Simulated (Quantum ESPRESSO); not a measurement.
Field gradients of RbCaH₃ from a PBE PAW density (pw.x of a modified build of Quantum ESPRESSO, JTH datasets) with the all-electron reconstruction of Petrilli and co-workers. The input of pw.x:

```
&CONTROL
  calculation = 'scf'
  prefix = 'x'
  pseudo_dir = './pseudo'
  outdir = './out'
  tprnfor = .true.
/
&SYSTEM
  ibrav = 0
  nat = 5
  ntyp = 3
  ecutwfc = 60
  ecutrho = 240
  occupations = 'fixed'
  nbnd = 15
/
&ELECTRONS
  conv_thr = 1e-11
/
ATOMIC_SPECIES
Rb 85.468 Rb.GGA_PBE-JTH.UPF
Ca 40.078 Ca.GGA_PBE-JTH.UPF
H 1.008 H.GGA_PBE-JTH.UPF
CELL_PARAMETERS angstrom
    4.547000000000     0.000000000000     0.000000000000
    0.000000000000     4.547000000000     0.000000000000
    0.000000000000     0.000000000000     4.547000000000
ATOMIC_POSITIONS crystal
Rb     0.000000000000     0.000000000000     0.000000000000
Ca     0.500000000000     0.500000000000     0.500000000000
H      0.000000000000     0.500000000000     0.500000000000
H      0.500000000000     0.000000000000     0.500000000000
H      0.500000000000     0.500000000000     0.000000000000
K_POINTS automatic
5 5 5 0 0 0
```
The cell was made here from an entry of the Crystallography Open Database (unchecked): atoms relaxed with PBE in the measured cell (PBE without dispersion, pw.x of Quantum ESPRESSO, symmetry kept).  Stability against distortions was not tested.

Vzz is the sum of three terms, each taken along its main axis: the smooth valence density, the ions (nucleus and frozen core) with the augmentation charges of all other spheres, and the all-electron minus smooth density in the atom's own sphere. The split hangs on the datasets.  Cores are frozen. Against all-electron runs on small test molecules, this scheme's |Vzz| missed by −3 to +1 % on H.

```json
[
 {"site": "H (atoms 3, 4, 5)", "smooth valence density": "-0.275", "ions and other spheres": "0.315", "own sphere": "[?]", "Vzz (a.u.)": "[?]"}
]
```

Q: Some entries are withheld; supply them.

A: 
- H (atoms 3, 4, 5), own sphere: 0.000
- H (atoms 3, 4, 5), Vzz (a.u.): 0.040
